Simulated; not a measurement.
Input:

Input:
```yaml
crystal:
  lattice:
    - [3.4055096806, 0.0, 0.0]
    - [-1.7027548403, 2.9492578962, 0.0]
    - [0.0, 0.0, 37.0]
  periodic: [true, true, false]
  atoms:
    - { symbol: F, position: [0.3333333333, 0.6666666667, 0.4310243581] }
    - { symbol: Hf, position: [0.6666666667, 0.3333333333, 0.4675576949] }
    - { symbol: C, position: [0.0, 0.0, 0.5] }
    - { symbol: Hf, position: [0.3333333333, 0.6666666667, 0.5324423051] }
    - { symbol: F, position: [0.6666666667, 0.3333333333, 0.5689756419] }
kpoints:
  mp_grid: { grid: [24, 24, 1] }
basis: { xc_grid: 2 }
hamiltonian:
  xc: pbe
  pseudopotentials: { kind: paw }
scf:
  occupations: { method: gaussian, width: 0.05 }
relax:
  f_tol: 0.005
  max_steps: 150
output:
  eigenvalues: true
  stress: true
  write_potential: true
  volumetric_format: []
```

Output (shortened):

```
WARN output.stress: scf.convergence.dr2_threshold = 2.5e-8 eV (the default of a walk held to its f_tol) is looser than the 5e-10 eV advised for a printed …
Pseudopotential: F, paw, valence charge 7
Pseudopotential: Hf, paw, valence charge 26
Pseudopotential: C, paw, valence charge 4
Functional definition: PBE
Crystal: 5 atoms, lattice volume = 371.618 Å³
Basis set: ecut = 420 eV, 7275 PW (Γ), exchange–correlation on 48×48×500 points (8 copies of the dense FFT grid, shifted against one another)
Bands: 42, of which v1, the nominal top of the filled ones, is band 35 counted from 1 (34 counted from 0)
Symmetry: 12 space group operations
Space group: P-3m1 (ITA 164), of the structure as read, at distance tolerance 7.2e-5 Å
k-points: 61 of 576
SCF iter   1: F=—  HF=-33315.420488 eV  |F-HF|=—  |Δ(HF+E_count)|=         —  Δρ=3.64e-3  dr2=4.77e-2  ethr=1.77e-3  ⟨swp⟩=11.0  Hψ=13865  notcnv=0  defer=8
preconditioner: auto → LDOS
SCF iter   2: F=—  HF=-33315.431421 eV  |F-HF|=—  |Δ(HF+E_count)|=   1.09e-2  Δρ=5.04e-3  dr2=7.31e-2  ethr=6.81e-5  ⟨swp⟩=4.0  Hψ=7759  notcnv=0  defer=132
SCF iter   3: F=—  HF=-33315.413791 eV  |F-HF|=—  |Δ(HF+E_count)|=   1.76e-2  Δρ=7.82e-4  dr2=2.54e-3  ethr=6.81e-5  ⟨swp⟩=2.8  Hψ=4688  notcnv=0  defer=132
SCF iter   4: F=—  HF=-33315.413156 eV  |F-HF|=—  |Δ(HF+E_count)|=   6.35e-4  Δρ=2.17e-4  dr2=1.91e-4  ethr=3.62e-6  ⟨swp⟩=4.3  Hψ=6462  notcnv=0  defer=132
SCF iter   5: F=—  HF=-33315.412940 eV  |F-HF|=—  |Δ(HF+E_count)|=   2.16e-4  Δρ=7.77e-5  dr2=1.75e-5  ethr=2.73e-7  ⟨swp⟩=3.1  Hψ=5613  notcnv=0  defer=132
SCF iter   6: F=—  HF=-33315.412943 eV  |F-HF|=—  |Δ(HF+E_count)|=   3.21e-6  Δρ=2.01e-5  dr2=1.57e-6  ethr=2.51e-8  ⟨swp⟩=3.1  Hψ=5377  notcnv=0  defer=132
iter 7 did not close the SCF: its close was put off until two iterations running show no level that it waits for move by more than its bar …
SCF iter   7: F=-33315.412945 eV  HF=-33315.412945 eV  |F-HF|=2.15e-7  |Δ(HF+E_count)|=   1.64e-6  Δρ=7.01e-6  dr2=1.66e-7  ethr=8.93e-10  ⟨swp⟩=27.6  Hψ=34794  notcnv=0
iter 8 did not close the SCF: its close was put off until two iterations running show no level that it waits for move by more than its bar …
SCF iter   8: F=-33315.412945 eV  HF=-33315.412945 eV  |F-HF|=4.56e-8  |Δ(HF+E_count)|=   2.18e-7  Δρ=1.48e-6  dr2=6.23e-9  ethr=2.38e-10  ⟨swp⟩=13.8  Hψ=26518  notcnv=0
SCF iter   9: F=-33315.412945 eV  HF=-33315.412945 eV  |F-HF|=2.63e-8  |Δ(HF+E_count)|=   2.17e-8  Δρ=6.26e-7  dr2=7.82e-10  ethr=8.89e-12  ⟨swp⟩=10.5  Hψ=23290  notcnv=0
SCF 1 converged in 9 iterations: F = -33315.412945 eV  dr2 = 7.82e-10
relax step   1: F+E_penalty+E_count = -33315.41294540 eV  Δ(F+E_penalty+E_count) = +0.000e0 eV  max|allowed force component| = 5.003e-1 eV/Å  Δτ_max = 0.0000 Å  (9 SCF iters, dr2 threshold 6.25e-7 eV, accepted)
Crystal: 5 atoms, lattice volume = 371.618 Å³
iter 1 solved again at ethr=3.28e-4 eV; its pass at ethr=3.10e-3 eV (dr2=2.30e-1 eV) is discarded
SCF iter   1: F=—  HF=-33315.277516 eV  |F-HF|=—  |Δ(HF+E_count)|=         —  Δρ=9.13e-3  dr2=2.38e-1  ethr=3.28e-4  ⟨swp⟩=2.4  Hψ=12644  notcnv=0  defer=101
preconditioner: auto → LDOS
SCF iter   2: F=—  HF=-33315.330201 eV  |F-HF|=—  |Δ(HF+E_count)|=   5.27e-2  Δρ=8.69e-3  dr2=4.02e-1  ethr=3.28e-4  ⟨swp⟩=6.4  Hψ=7562  notcnv=0  defer=106
SCF iter   3: F=—  HF=-33315.221200 eV  |F-HF|=—  |Δ(HF+E_count)|=   1.09e-1  Δρ=1.45e-3  dr2=8.19e-3  ethr=3.28e-4  ⟨swp⟩=4.5  Hψ=5354  notcnv=0  defer=98
SCF iter   4: F=—  HF=-33315.220852 eV  |F-HF|=—  |Δ(HF+E_count)|=   3.48e-4  Δρ=7.09e-4  dr2=1.00e-3  ethr=1.17e-5  ⟨swp⟩=3.2  Hψ=5947  notcnv=0  defer=98
SCF iter   5: F=—  HF=-33315.220611 eV  |F-HF|=—  |Δ(HF+E_count)|=   2.41e-4  Δρ=2.05e-4  dr2=1.09e-4  ethr=1.44e-6  ⟨swp⟩=3.1  Hψ=5524  notcnv=0  defer=98
SCF iter   6: F=-33315.220631 eV  HF=-33315.220627 eV  |F-HF|=3.37e-6  |Δ(HF+E_count)|=   1.65e-5  Δρ=5.45e-5  dr2=5.86e-6  ethr=2.23e-8  ⟨swp⟩=30.2  Hψ=42840  notcnv=0
SCF 2 converged in 6 iterations: F = -33315.220631 eV  dr2 = 5.86e-6
  Residual-converged pass: ⟨swp⟩=1.0  Hψ=2807  notcnv=0  max |occ|·‖R‖ = 7.0e-9 eV (tolerance 1.0e-8 eV)  dr2=5.86e-6  dr2_onsite=1.48e-6  max |Δocc| = 2.0e-10
relax step   2: F+E_penalty+E_count = -33315.22063057 eV  Δ(F+E_penalty+E_count) = +1.923e-1 eV  max|allowed force component| = 2.277e0 eV/Å  Δτ_max = 0.1951 Å  (6 SCF iters, dr2 threshold 1.56e-5 eV, rejected (line search))
Crystal: 5 atoms, lattice volume = 371.618 Å³
SCF iter   1: F=—  HF=-33315.488607 eV  |F-HF|=—  |Δ(HF+E_count)|=         —  Δρ=6.18e-3  dr2=1.15e-1  ethr=1.50e-3  ⟨swp⟩=5.1  Hψ=6048  notcnv=0  defer=111
preconditioner: auto → LDOS
SCF iter   2: F=—  HF=-33315.493849 eV  |F-HF|=—  |Δ(HF+E_count)|=   5.24e-3  Δρ=4.93e-3  dr2=1.44e-1  ethr=1.64e-4  ⟨swp⟩=5.1  Hψ=6956  notcnv=0  defer=120
SCF iter   3: F=—  HF=-33315.459146 eV  |F-HF|=—  |Δ(HF+E_count)|=   3.47e-2  Δρ=1.19e-3  dr2=6.15e-3  ethr=1.64e-4  ⟨swp⟩=4.0  Hψ=4669  notcnv=0  defer=120
SCF iter   4: F=—  HF=-33315.458244 eV  |F-HF|=—  |Δ(HF+E_count)|=   9.02e-4  Δρ=2.75e-4  dr2=1.91e-4  ethr=8.78e-6  ⟨swp⟩=3.3  Hψ=5480  notcnv=0  defer=112
SCF iter   5: F=—  HF=-33315.458248 eV  |F-HF|=—  |Δ(HF+E_count)|=   4.04e-6  Δρ=1.03e-4  dr2=3.02e-5  ethr=2.73e-7  ⟨swp⟩=3.2  Hψ=6083  notcnv=0  defer=112
SCF iter   6: F=—  HF=-33315.458081 eV  |F-HF|=—  |Δ(HF+E_count)|=   1.67e-4  Δρ=3.68e-5  dr2=2.89e-6  ethr=4.32e-8  ⟨swp⟩=3.0  Hψ=5013  notcnv=0  defer=112
SCF iter   7: F=—  HF=-33315.458084 eV  |F-HF|=—  |Δ(HF+E_count)|=   2.45e-6  Δρ=1.76e-5  dr2=8.45e-7  ethr=4.13e-9  ⟨swp⟩=3.6  Hψ=5974  notcnv=0  defer=112
SCF iter   8: F=-33315.458084 eV  HF=-33315.458084 eV  |F-HF|=1.04e-7  |Δ(HF+E_count)|=   3.52e-7  Δρ=4.00e-6  dr2=3.88e-8  ethr=1.43e-10  ⟨swp⟩=26.1  Hψ=33630  notcnv=0
SCF 3 converged in 8 iterations: F = -33315.458084 eV  dr2 = 3.88e-8
relax step   3: F+E_penalty+E_count = -33315.45808403 eV  Δ(F+E_penalty+E_count) = -4.514e-2 eV  max|allowed force component| = 2.332e-2 eV/Å  Δτ_max = 0.0711 Å  (8 SCF iters, dr2 threshold 1.00e-7 eV, accepted)
Crystal: 5 atoms, lattice volume = 371.618 Å³
SCF iter   1: F=—  HF=-33315.458396 eV  |F-HF|=—  |Δ(HF+E_count)|=         —  Δρ=1.43e-4  dr2=8.24e-5  ethr=1.01e-6  ⟨swp⟩=2.5  Hψ=4480  notcnv=0  defer=19
preconditioner: auto → LDOS
SCF iter   2: F=—  HF=-33315.458404 eV  |F-HF|=—  |Δ(HF+E_count)|=   7.53e-6  Δρ=1.10e-4  dr2=6.71e-5  ethr=1.18e-7  ⟨swp⟩=3.8  Hψ=5671  notcnv=0  defer=31
SCF iter   3: F=—  HF=-33315.458388 eV  |F-HF|=—  |Δ(HF+E_count)|=   1.56e-5  Δρ=3.17e-5  dr2=4.27e-6  ethr=9.59e-8  ⟨swp⟩=3.0  Hψ=4741  notcnv=0  defer=31
SCF iter   4: F=—  HF=-33315.458174 eV  |F-HF|=—  |Δ(HF+E_count)|=   2.14e-4  Δρ=6.36e-6  dr2=8.39e-8  ethr=6.09e-9  ⟨swp⟩=3.2  Hψ=4974  notcnv=0  defer=31
SCF iter   5: F=-33315.458174 eV  HF=-33315.458174 eV  |F-HF|=4.64e-8  |Δ(HF+E_count)|=   1.65e-7  Δρ=2.53e-6  dr2=1.77e-8  ethr=4.86e-11  ⟨swp⟩=21.8  Hψ=31014  notcnv=0
SCF 4 converged in 5 iterations: F = -33315.458174 eV  dr2 = 1.77e-8
relax step   4: F+E_penalty+E_count = -33315.45817443 eV  Δ(F+E_penalty+E_count) = -9.040e-5 eV  max|allowed force component| = 3.445e-3 eV/Å  Δτ_max = 0.0036 Å  (5 SCF iters, accepted)
WARN: The output density's exchange-correlation potential varies sharply where the density is thin …
the relaxation is at rest under the 12 symmetry operations that the run kept from its start: a minimum is not shown …
SCF converged after 5 iterations
Stability not checked: this state was not tested for a lower state beside it, because too few of the mixer's solves of this state at the end of the SCF gave a …
Free energy (F): -33315.458174 eV
Harris-Foulkes:  -33315.458174 eV  (|F-HF|=4.64e-8)
Internal energy: -33315.456852 eV  (E = F + TS)
E sigma→0 (E₀):  -33315.457513 eV
Entropy (-TS):   -0.001323 eV (-0.265 meV/atom)
Fermi energy:    -3.623027 eV
--- Per-component energies (eV) ---
  E_band       = -1481.733437
  E_kinetic    = 1343.628914
  E_local      = -340980.337638  (includes V_loc(G=0)·N_el)
  E_nonlocal   = -2315.881187
  E_hartree    = 169276.025086
  E_xc         = -806.624278
  E_vxc        = -795.295430  (∫ρ·V_xc dr)
  E_paw        = -14352.209440  (= ΣΔE_a)
  E_vpaw       = 2714.097504  (= ΣTr[D̂ρ^β])
  E_aug_tail   = 0.004116  (compensation charges beyond the density's cutoff)
  E_ewald      = 154519.937575
  E_smearing   = -0.001323  (= −TS)
  E_closure    =  0.000000  (closes the sum)
  Σ components = -33315.458174   (vs F -33315.458174, Δ=0.00e0)
  [band-id]    e_kinetic+e_local+e_nonlocal+2·e_hartree+e_vxc+e_vpaw+e_augmentation_tail = -1481.733548   (vs E_band -1481.733437, Δ=-1.11e-4)
--- Forces (eV/Å), atoms counted from 1 ---
  atom   1  F      0.00000000     0.00000000     0.00102420
  atom   2  Hf     0.00000000     0.00000000    -0.00344457
  atom   3  C      0.00000000     0.00000000     0.00000000
  atom   4  Hf     0.00000000     0.00000000     0.00344457
  atom   5  F      0.00000000     0.00000000    -0.00102420
  max |Σ_I F_I| component: 0.00e0 eV/Å
--- 2D stress c σ (N/m, compression-positive) ---
       -8.241560       0.000000       0.000000
        0.000000      -8.241560       0.000000
        0.000000       0.000000       0.000000
  P = ½ c Tr σ = -8.2416 N/m
--- Band table (eV; the first three rows and the last of 61) ---
  k-point 0: bands = ["-66.5268", "-66.4760", "-35.6197", "-35.1066", "-35.0729", "-35.0729", "-34.9728", "-34.9728", "-29.1330", "-29.0987", "-16.6254", "-16.4831", "-16.4831", "-16.4820", "-16.4602", "-16.4602", "-16.4342", "-16.4330", "-16.4330", …
  k-point 1: bands = ["-66.5264", "-66.4759", "-35.6167", "-35.1260", "-35.0755", "-35.0610", "-34.9797", "-34.9731", "-29.1305", "-29.0973", "-16.6222", "-16.4825", "-16.4825", "-16.4816", "-16.4603", "-16.4600", "-16.4339", "-16.4330", "-16.4326", …
  k-point 2: bands = ["-66.5250", "-66.4757", "-35.6080", "-35.1628", "-35.0830", "-35.0467", "-34.9990", "-34.9740", "-29.1231", "-29.0934", "-16.6133", "-16.4814", "-16.4810", "-16.4800", "-16.4605", "-16.4597", "-16.4337", "-16.4330", "-16.4310", …
  k-point 60: bands = ["-66.4827", "-66.4827", "-35.4743", "-35.4743", "-35.4090", "-35.1543", "-35.0997", "-35.0997", "-29.0121", "-29.0121", "-16.5163", "-16.4658", "-16.4658", "-16.4649", "-16.4476", "-16.4450", "-16.4450", "-16.4292", "-16.4292", …
  ° read free of the cell's end (the report's vacuum.weakly_bound_levels)
--- Relaxed structure (4 steps of the walk, 3 accepted, 0 SCFs on fresh bases) ---
  F+E_penalty+E_count = -33315.45817443 eV   max|allowed force component| = 3.445e-3 eV/Å
  cell:  # Å, volume = 371.6179 Å³
    - [3.4055096805806992, 0.0, 0.0]
    - [-1.7027548402903496, 2.949257896216715, 0.0]
    - [0.0, 0.0, 37.0]
  atoms:
    - { symbol: F, position: [0.3333333333333333, 0.6666666666666666, 0.4330428914203395] }
    - { symbol: Hf, position: [0.6666666666666666, 0.3333333333333333, 0.4684825363409485] }
    - { symbol: C, position: [0.0, 0.0, 0.49999999999999994] }
    - { symbol: Hf, position: [0.3333333333333333, 0.6666666666666666, 0.5315174636590514] }
    - { symbol: F, position: [0.6666666666666666, 0.3333333333333333, 0.5669571085796605] }
```

Cost: around 4 core-minutes (rough) on shared cores.

This run is a variant of the relaxed cell: strain +4 % along x, +4 % along y, atoms relaxed.

The layer was typed in or built on a layer type; whether it exists free-standing was not checked. The strained cell keeps its size and symmetry.

Potentials: the later of the program's two PAW sets.

The program is a plane-wave DFT code.
